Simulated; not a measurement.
Cr:
```yaml
crystal:
  lattice:
    - [2.83246, 0.00000, 0.00000]
    - [0.00000, 2.83246, 0.00000]
    - [0.00000, 0.00000, 2.83246]
  atoms:
    - { symbol: Cr, position: [0.00000, 0.00000, 0.00000] }
    - { symbol: Cr, position: [0.50000, 0.50000, 0.50000] }
```

Relaxed with PBE+D3(BJ). The run started spin-polarised and ended antiferromagnetic, with opposite moments on the corner and body-centre atoms.

### Question
Which orbitals make up the states near the Fermi level in PBE+D3(BJ) (plane waves, PAW)?

### Answer
Within 0.5 eV of the Fermi level: Cr 3d 89 %, outside the projected shells 5 %. Projections are on Löwdin-orthogonalised atomic valence shells; empty p or d shells of many metals are not among them.

### Question
Tabulate the density of states.

### Answer
States/eV per cell of 2 atoms, in 0.25 eV bins, energy from the Fermi level.

```tsv
E (eV)	total	Cr 3d	Cr 4s	Cr 3p
-7.85	0.02	0.00	0.02	0.00
-7.60	0.07	0.00	0.06	0.00
-7.35	0.09	0.00	0.09	0.00
-7.10	0.12	0.00	0.11	0.00
-6.85	0.14	0.00	0.13	0.00
-6.60	0.16	0.01	0.15	0.00
-6.35	0.19	0.01	0.17	0.00
-6.10	0.21	0.02	0.18	0.01
-5.85	0.24	0.03	0.20	0.01
-5.60	0.28	0.04	0.22	0.01
-5.35	0.32	0.06	0.24	0.01
-5.10	0.38	0.10	0.26	0.01
-4.85	0.47	0.16	0.29	0.01
-4.60	0.70	0.35	0.32	0.01
-4.35	1.58	1.17	0.37	0.02
-4.10	1.95	1.58	0.34	0.02
-3.85	2.17	1.87	0.27	0.02
-3.60	2.93	2.61	0.27	0.03
-3.35	2.76	2.52	0.18	0.03
-3.10	1.77	1.68	0.06	0.02
-2.85	1.28	1.23	0.03	0.01
-2.60	2.58	2.52	0.01	0.03
-2.35	4.46	4.36	0.03	0.03
-2.10	3.23	3.14	0.05	0.02
-1.85	3.25	3.07	0.10	0.03
-1.60	3.40	3.13	0.18	0.03
-1.35	4.58	4.06	0.39	0.04
-1.10	3.44	3.08	0.25	0.02
-0.85	1.72	1.48	0.15	0.01
-0.60	1.21	1.02	0.11	0.01
-0.35	1.21	1.05	0.08	0.01
-0.10	1.15	1.02	0.06	0.00
0.15	0.75	0.65	0.04	0.00
0.40	1.47	1.38	0.03	0.00
0.65	3.08	2.99	0.04	0.01
0.90	4.19	4.12	0.03	0.01
1.15	4.93	4.87	0.03	0.01
1.40	6.05	5.99	0.03	0.00
1.65	4.54	4.35	0.14	0.00
1.90	3.70	3.50	0.16	0.00
2.15	3.08	2.83	0.20	0.00
2.40	2.50	2.20	0.25	0.00
2.65	1.93	1.73	0.17	0.00
2.90	0.89	0.72	0.14	0.00
3.15	0.74	0.45	0.25	0.00
3.40	0.69	0.35	0.27	0.00
3.65	0.65	0.28	0.27	0.00
3.90	0.62	0.24	0.27	0.00
4.15	0.60	0.20	0.27	0.00
4.40	0.58	0.17	0.26	0.00
4.65	0.56	0.15	0.25	0.00
```

Space group Im-3m (bcc (W type)). Symmetry was held in the PBE+D3(BJ) relaxation, as lowered by the spin order. Magnetic state: antiferromagnetic, chosen from 4 collinear starts compared on coarse meshes (ties went to the first, and starts can fall back to one state), not a proven ground state. Textbook magnetic order: a spin-density-wave antiferromagnet. The pairwise dispersion correction was not fitted to metals.

Potentials: the earlier of the program's two PAW sets.
